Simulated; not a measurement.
Consider the following.

BN:
```cif
data_B2N2
_chemical_formula_sum 'B2 N2'
_space_group_name_H-M_alt 'P 1'
_space_group_IT_number 1
_cell_length_a 2.49793
_cell_length_b 2.49793
_cell_length_c 6.59936
_cell_angle_alpha 90.000
_cell_angle_beta 90.000
_cell_angle_gamma 119.998
loop_
_space_group_symop_operation_xyz
  'x, y, z'
loop_
_atom_site_label
_atom_site_type_symbol
_atom_site_fract_x
_atom_site_fract_y
_atom_site_fract_z
_atom_site_occupancy
B1 B 0.33375 0.66625 0.75000 1
N1 N 0.66708 0.33292 0.75000 1
B2 B 0.66625 0.33375 0.25000 1
N2 N 0.33292 0.66708 0.25000 1
```

This is the r²SCAN+D4-relaxed structure.

**Question.** All from the unnamed program at the r²SCAN+D4 level (PAW), unless another level is named. Predict the Bader charges.

**Answer.** B +2.30, N -2.30 e.

Space group Cmcm, a very slight distortion of hexagonal P6_3/mmc. The cell was relaxed with r²SCAN+D4 under the symmetry of its start.

Potentials: the earlier of the program's two PAW sets. The files were generated under PBE; for other functionals the program regenerates the frozen cores, and for LDA and PBEsol the local potential too.
